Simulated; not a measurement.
The relaxed structure here is a generated cell of Co: the first start was made by a random draw of sites in a space group, and the end was not matched to a known phase here, so it may be hypothetical. Known forms of Co include space group No. 194.

One stationary structure of Co. Method: r2SCAN (plane waves to 500 eV, PAW, scalar-relativistic).

```
CELL_PARAMETERS angstrom
      2.43304     0.00000     0.00000
     -1.21652     2.10708     0.00000
      0.00000     0.00000     2.31982
ATOMIC_POSITIONS crystal
  Co 0.00000 0.00000 0.00000
```

Task: Determine the symmetry and give the standard cell with its independent sites.

Result: Space group P6/mmm (No. 191); a = 2.4330 Å, b = 2.4330 Å, c = 2.3198 Å, α = 90.00°, β = 90.00°, γ = 120.00°

| atom | site | symmetry | x | y | z |
|---|---|---|---|---|---|
| Co | 1a | 6/mmm | 0.0000 | 0.0000 | 0.0000 |

This is the AFLOW prototype A_hP1_191_a (A_f, simple hexagonal, as in the tin-rich alloy Hg_xSn, not pure tin).

Task: Give the shortest distances between elements (the closest pairs, up to four, under 3.6 Å).

Result: Co–Co 2.32 Å.

```json
{
 "volume_per_atom": "11.89 Å³",
 "band_gap": "no gap (metallic)",
 "Density of states at the Fermi level": "about 1.2 states/eV/atom (0.05 eV Fermi–Dirac broadening, 22×22×20 k-mesh)",
 "magnetic_moment": "net 1.97 μB/atom, ferromagnetic"
}
```

Spin state reached: ferromagnetic (net 1.97 μB/atom), from parallel starting moments; other spin orders were not run from this start. r2SCAN tends to overstate moments in metals.

The run could not lose the symmetry of its start, so the end can be a saddle point.
